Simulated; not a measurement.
CrCl3 in space group C2/m (No. 12; Cr on 4g, Cl on 8j, Cl on 4i) under volume change, DFT-r²SCAN+D4 with PAW potentials, shape and atoms relaxed at each volume.

```csv
V (Å³/atom),E − E(relaxed) (meV/atom),P (GPa),gap on the k-mesh (eV)
20.473,(withheld),(withheld),(withheld)
21.148,5.9,1.55,2.40
21.823,1.3,0.65,2.40
22.498,0.0,0.00,2.40
23.173,1.0,-0.45,2.41
23.848,3.5,-0.73,2.42
24.523,(withheld),(withheld),(withheld)
```

Question: Fill in the missing entries.

Answer: 
- 20.473, E − E(relaxed) (meV/atom): 14.7
- 20.473, P (GPa): 2.71
- 20.473, gap on the k-mesh (eV): 2.36
- 24.523, E − E(relaxed) (meV/atom): 7.0
- 24.523, P (GPa): -0.88
- 24.523, gap on the k-mesh (eV): 2.43

Question: What does a third-order Birch–Murnaghan fit give for V₀, B₀ and B′?

Answer: V₀ = 22.51 Å³/atom, B₀ = 17.6 GPa, B′ = 11.2.

The workflow started from a Materials Project entry (that database holds measured and hypothetical structures alike); the Crystallography Open Database copy checked does not list it. COD files the formula under space group No. 153, so this cell is another polymorph or a model. Whether it is the stable phase at ambient conditions was not checked. Symmetry was held in the r²SCAN+D4 relaxation; whether a distortion lowers the energy is not shown. Spin order of the final state: ferromagnetic, chosen from 2 collinear starts compared on coarse meshes (ties went to the first, and starts can fall back to one state), not a proven ground state. Other orbital occupations within this spin state were not tried. No Hubbard U is applied.

Potentials: the later of the program's two PAW sets.
